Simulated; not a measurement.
# PtS$_{2}$: a jump of Se

Computed with DFT PBE+D3(BJ), scalar-relativistic, plane waves, PAW. (420 eV cutoff, 4×4×3 k-mesh, Gaussian smearing of 0.10 eV, no spin polarisation)

In a supercell of 18 host sites, Se trades places with a neighbouring S vacancy, moving 2.82 Å between the relaxed ends. Climbing-image nudged elastic band at fixed cell with images 0 (start) to 4 (end), the path measured over all atoms, converged to 0.05 eV/Å; the order of the saddle wasn't checked, and the small cell leaves errors of about a tenth of an eV.

Spin-orbit coupling is left out, which matters for the bands and energies of heavy elements.

Command:

```bash
dft run input.yaml --threads 4 --pin off --max-ram 8192MiB --backend cpu --events-out ev --progress --plain --runs-dir out
```

Input:

```yaml
crystal:
  lattice:
    - [0.0, -6.2064721004, 0.0]
    - [5.3749625069, 3.1032360502, 0.0]
    - [0.0, 0.0, 9.3245486798]
  atoms:
    - { symbol: Pt, position: [0.6722070631, 0.3336435113, -0.0035961039] }
    - { symbol: Pt, position: [0.6640667374, 0.338437822, 0.5039311467] }
    - { symbol: Pt, position: [-0.0003706679, -0.0003706679, -0.0030001987] }
    - { symbol: Pt, position: [-0.0092837566, -0.0092837566, 0.5035361948] }
    - { symbol: Pt, position: [0.3336435113, 0.6722070631, -0.0035961039] }
    - { symbol: Pt, position: [0.338437822, 0.6640667374, 0.5039311467] }
    - { symbol: Se, position: [0.3393751667, 0.3393751667, 0.1432155655] }
    - { symbol: S, position: [0.3400145578, 0.3400145578, 0.6272309884] }
    - { symbol: S, position: [0.6680818463, -0.0008893557, 0.1272658097] }
    - { symbol: S, position: [0.6649886636, -0.0107614924, 0.6267115738] }
    - { symbol: S, position: [-0.0008893557, 0.6680818463, 0.1272658097] }
    - { symbol: S, position: [-0.0107614924, 0.6649886636, 0.6267115738] }
    - { symbol: S, position: [0.6646287297, 0.6646287297, 0.8665815541] }
    - { symbol: S, position: [-0.0027362054, 0.3313302019, 0.374402904] }
    - { symbol: S, position: [0.0058440047, 0.3347565067, 0.8671905528] }
    - { symbol: S, position: [0.3313302019, 0.9972637946, 0.374402904] }
    - { symbol: S, position: [0.3347565067, 1.0058440047, 0.8671905528] }
basis:
  ecutwfc: 420
  xc_grid: 2
kpoints:
  mp_grid: { grid: [4, 4, 3], shift: [0.0, 0.0, 0.0] }
hamiltonian:
  xc: pbe
  dispersion: d3bj
scf:
  occupations: { method: gaussian, width: 0.1 }
output:
  forces: true
neb:
  images: 3
  f_tol: 0.05
  max_iterations: 70
  order_check: false
  final_atoms:
    - { symbol: Pt, position: [0.6615621731, 0.3359332597, -0.0039311472] }
    - { symbol: Pt, position: [0.6663564895, 0.3277929383, 0.5035961055] }
    - { symbol: Pt, position: [0.0092837572, 0.0092837572, -0.0035361971] }
    - { symbol: Pt, position: [0.0003706709, 0.0003706709, 0.503000201] }
    - { symbol: Pt, position: [0.3359332597, 0.6615621731, -0.0039311472] }
    - { symbol: Pt, position: [0.3277929383, 0.6663564895, 0.5035961055] }
    - { symbol: Se, position: [0.6606248359, 0.6606248359, 0.3567844337] }
    - { symbol: S, position: [0.3353712733, 0.3353712733, 0.6334184463] }
    - { symbol: S, position: [0.6686697962, 0.0027362039, 0.1255970941] }
    - { symbol: S, position: [0.6652434938, -0.0058440036, 0.6328094487] }
    - { symbol: S, position: [0.0027362039, 0.6686697962, 0.1255970941] }
    - { symbol: S, position: [-0.0058440036, 0.6652434938, 0.6328094487] }
    - { symbol: S, position: [0.6599854391, 0.6599854391, 0.8727690086] }
    - { symbol: S, position: [0.0008893569, 0.3319181559, 0.3727341926] }
    - { symbol: S, position: [0.010761491, 0.3350113355, 0.8732884246] }
    - { symbol: S, position: [0.3319181559, 1.0008893569, 0.3727341926] }
    - { symbol: S, position: [0.3350113355, 1.010761491, 0.8732884246] }
```

Course of the band:

```csv
iteration,largest band force (eV/Å),climbing image,energies over image 0 (eV)
1,0.582,none,0.000 1.024 1.805 1.024 0.000
2,0.362,2,0.000 0.688 1.686 0.688 0.000
3,0.162,2,0.000 0.770 1.630 0.770 0.000
4,0.170,2,0.000 0.797 1.609 0.797 0.000
5,0.161,2,0.000 0.803 1.600 0.803 0.000
6,0.125,2,0.000 0.825 1.585 0.825 0.000
7,0.098,2,0.000 0.844 1.571 0.844 0.000
8,0.072,2,0.000 0.850 1.565 0.850 0.000
9,0.051,2,0.000 0.853 1.562 0.853 0.000
10,0.031,2,0.000 0.854 1.561 0.854 0.000
```

Final band:

```tsv
image	path (Å)	E − E(0) (eV)	Se x (Å)	Se y (Å)	Se z (Å)	force on Se (eV/Å)
0	0.00	0.000	1.824	-1.053	1.335	0.00
1	0.73	0.854	2.287	-1.320	1.766	1.24
2	1.45	1.561	2.687	-1.552	2.331	0.00
3	2.18	0.854	3.088	-1.783	2.896	1.24
4	2.90	0.000	3.551	-2.050	3.327	0.00
```

Barrier 1.56 eV. It took 16 min on 4 threads of Arm Neoverse V1, on a shared host, peak memory 3 GiB.